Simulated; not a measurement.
The relaxed structure here is a generated cell of FeCo: the first start was made by placing the elements on the sites of a structure type, and the end was not matched to a known phase here, so it may be hypothetical. Known forms of FeCo include space group No. 221.

One stationary structure of FeCo. Space group Fd-3m (No. 227), AFLOW prototype AB_cF16_227_a_b (B32, as in NaTl). The numbers are results of PBEsol (plane waves to 420 eV, PAW, scalar-relativistic), not measurements.

```xyz
4
Lattice="0.0000 2.7950 2.7950 2.7950 0.0000 2.7950 2.7950 2.7950 0.0000" Properties=species:S:1:pos:R:3 pbc="T T T"
Fe     4.1925     4.1925     4.1925
Fe     2.7950     2.7950     2.7950
Co     0.0000     0.0000     0.0000
Co     1.3975     1.3975     1.3975
```

| Property | Value |
|---|---|
| Volume per atom | 10.92 Å³ |
| Band gap | zero (metallic) |
| Density of states at the Fermi level | about 1.0 states/eV/atom (0.05 eV Fermi–Dirac broadening, 14×14×14 k-mesh) |
| Magnetic moment | net 2.15 μB/atom, ferromagnetic |
| Shortest distances | Fe–Fe 2.42 Å; Co–Fe 2.42 Å; Co–Co 2.42 Å |
| k-mesh | 14×14×14 |

Spin state reached: ferromagnetic (net 2.15 μB/atom), from parallel starting moments; other spin orders were not run from this start.

The run could not lose the symmetry of its start; a randomly shaken copy of 8 atoms returns to this structure.

All atoms sit on sites fixed by symmetry, so only the cell could relax.
